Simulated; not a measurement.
C:
```xyz
2
Lattice="1.2279 0.7089 3.5428 -1.2279 0.7089 3.5428 0.0000 -1.4178 3.5428" Properties=species:S:1:pos:R:3 pbc="T T T"
C      0.0000     0.0000     1.7714
C      0.0000     0.0000     8.8569
```

Relaxed with r²SCAN. Special points in fractions of this cell's reciprocal vectors: Γ (0.000, 0.000, 0.000); T (0.500, 0.500, 0.500); H2 (0.807, 0.193, 0.500); H0 (0.500, -0.193, 0.193); L (0.500, 0.000, 0.000); S0 (0.347, -0.347, 0.000); S2 (0.653, 0.000, 0.347); F (0.500, 0.000, 0.500).

List the band energies nearest the Fermi level at these points for r²SCAN (plane waves, PAW).

In eV from the Fermi level; about four levels below and three above (degenerate sets whole), none deeper than 8.9 eV; … stands for higher levels left out; points with the same levels are listed once.

```csv
k,below,above
Γ,-7.37 -3.28 -3.28,3.91 …
T,-8.89 -3.29 -3.29,…
H2,-1.29,1.07 …
L,-6.88 -2.30,2.04 …
S0,-0.68,0.51 …
F,-6.91 -2.85,1.43 …
```

Space group R-3m (rhombohedral graphite). The start of the workflow was typed in or built on a structure type; the Crystallography Open Database files this formula in space group No. 166, but the cells were not matched. It is not the phase usual at ambient conditions (space group No. 194, 227). The r²SCAN relaxation kept the symmetry of its start; whether a distortion lowers the energy is not shown. The Fermi level of a semimetal is unsure by some 0.05 eV on such meshes.

Potentials: the later of the program's two PAW sets.
